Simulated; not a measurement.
Input and command of a plane-wave DFT calculation:

```yaml
crystal:
  lattice:
    - [0.0, -11.3824847357, 0.0]
    - [-11.3824847357, 0.0, 0.0]
    - [5.6912423679, 5.6912423679, -8.1502651816]
  atoms:
    - { symbol: Ba, position: [0.75, 0.75, 0.0] }
    - { symbol: Ba, position: [0.25, 0.75, 0.0] }
    - { symbol: Ba, position: [0.75, 0.25, 0.0] }
    - { symbol: Ba, position: [0.25, 0.25, 0.0] }
    - { symbol: Ca, position: [0.75, 0.75, 0.5] }
    - { symbol: Ca, position: [0.25, 0.75, 0.5] }
    - { symbol: Ca, position: [0.75, 0.25, 0.5] }
    - { symbol: Ca, position: [0.25, 0.25, 0.5] }
    - { symbol: I, position: [0.6180584634, 0.3680584634, 0.7361169267] }
    - { symbol: I, position: [0.1180584634, 0.8680584634, 0.7361169267] }
    - { symbol: I, position: [0.6180584634, 0.8680584634, 0.7361169267] }
    - { symbol: I, position: [0.8680584634, 0.1180584634, 0.7361169267] }
    - { symbol: I, position: [0.3680584634, 0.1180584634, 0.7361169267] }
    - { symbol: I, position: [0.8680584634, 0.6180584634, 0.7361169267] }
    - { symbol: I, position: [0.3680584634, 0.6180584634, 0.7361169267] }
    - { symbol: I, position: [1.0, 0.25, 0.5] }
    - { symbol: I, position: [0.3819415366, 0.1319415366, 0.2638830733] }
    - { symbol: I, position: [0.8819415366, 0.6319415366, 0.2638830733] }
    - { symbol: I, position: [0.3819415366, 0.6319415366, 0.2638830733] }
    - { symbol: I, position: [0.6319415366, 0.8819415366, 0.2638830733] }
    - { symbol: I, position: [0.1319415366, 0.8819415366, 0.2638830733] }
    - { symbol: I, position: [0.6319415366, 0.3819415366, 0.2638830733] }
    - { symbol: I, position: [0.1319415366, 0.3819415366, 0.2638830733] }
basis:
  ecutwfc: 420
kpoints:
  mp_grid: { grid: [2, 2, 2] }
hamiltonian:
  xc: pbe
scf:
  occupations: { method: gaussian, width: 0.05 }
output:
  forces: true
  stress: true
  eigenvalues: true
  write_density: true
  write_potential: true
  elf: true
  volumetric_format: npy
relax:
  adjacent_minimum: "off"
  f_tol: 0.02
  max_steps: 60
  escape_saddle: false
```

```bash
dft run input.yaml --threads 4 --pin off --max-ram 9216MiB --backend cpu --events-out ev --progress --plain --runs-dir out
```

Processor: Arm Neoverse V2, 4 threads, on a host shared with other jobs.

Q: How long does it run, and how much memory does it take?

A: About 2.2 min on 4 threads of Arm Neoverse V2, with other jobs on the host, peak memory 4.4 GiB. It solves 201 bands at 5 k points (the mesh reduced by the symmetry that the task leaves, which can be less than the crystal's) with about 20579 plane waves, in 47 SCF iterations over 6 ionic steps.
